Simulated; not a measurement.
The relaxed structure here is a generated cell of W: the first start was made by placing the elements on the sites of a structure type, and the end was not matched to a known phase here, so it may be hypothetical. Known forms of W include space group No. 229.

A relaxed structure of W. Method: PBE (plane waves to 420 eV, PAW, scalar-relativistic).

```xyz
3
Lattice="5.3079 0.0000 0.0000 -2.6539 4.5968 0.0000 0.0000 0.0000 2.5973" Properties=species:S:1:pos:R:3 pbc="T T T"
W      2.6539     0.0000     1.2986
W      1.3270     2.2984     1.2986
W     -1.3270     2.2984     1.2986
```

### Question
Determine the symmetry and give the standard cell with its independent sites.

### Answer
Space group P6/mmm (No. 191); a = 5.3079 Å, b = 5.3079 Å, c = 2.5973 Å, α = 90.00°, β = 90.00°, γ = 120.00°

| atom | site | symmetry | x | y | z |
|---|---|---|---|---|---|
| W | 3g | mmm | 0.5000 | 0.5000 | 0.5000 |

### Question
Give the shortest distances between elements (the closest pairs, up to four, under 3.6 Å).

### Answer
W–W 2.60 Å.

- Volume per atom: 21.12 Å³
- Band gap: zero (metallic)
- Density of states at the Fermi level: about 0.98 states/eV/atom (0.05 eV Fermi–Dirac broadening, 10×10×18 k-mesh)

No spin polarisation in the result.

The run could not lower the symmetry of its start; a shaken copy of this end point relaxes with PBE to Im-3m (No. 229), 1.76 eV/atom lower.
